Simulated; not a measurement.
Here is the system:

EuZn:
```xyz
4
Lattice="3.7234 0.0000 0.0000 0.0000 3.7234 0.0000 0.0000 0.0000 7.4537" Properties=species:S:1:pos:R:3 pbc="T T T"
Eu     0.0000     0.0000     0.0000
Zn     1.8617     1.8617     1.8634
Eu     0.0000     0.0000     3.7268
Zn     1.8617     1.8617     5.5902
```
The run is spin-polarised.

This is the r²SCAN-relaxed structure.

Q: All from plane-wave PAW r²SCAN, unless another level is named. Estimate the magnetic order.

A: antiferromagnetic.

Q: Give the Bader charges.

A: Eu +1.09, Zn -1.09 e.

Space group Pm-3m (CsCl type). The first step of the workflow began from a Materials Project structure, measured or hypothetical; the Crystallography Open Database files this formula in space group No. 221, but the cells were not matched. Its standing as an ambient phase is unchecked. The r²SCAN relaxation kept the symmetry of its start, as lowered by the spin order; whether a distortion lowers the energy is not shown. Magnetic state: antiferromagnetic, chosen from 3 collinear starts compared on coarse meshes (ties went to the first, and starts can fall back to one state), not a proven ground state. Caveat: open 4f shells can settle in a state that is not the lowest. Other orbital occupations within this spin state were not tried. No Hubbard U is applied. Spin–orbit coupling is left out wherever it is not named.

Potentials: the later of the program's two PAW sets.
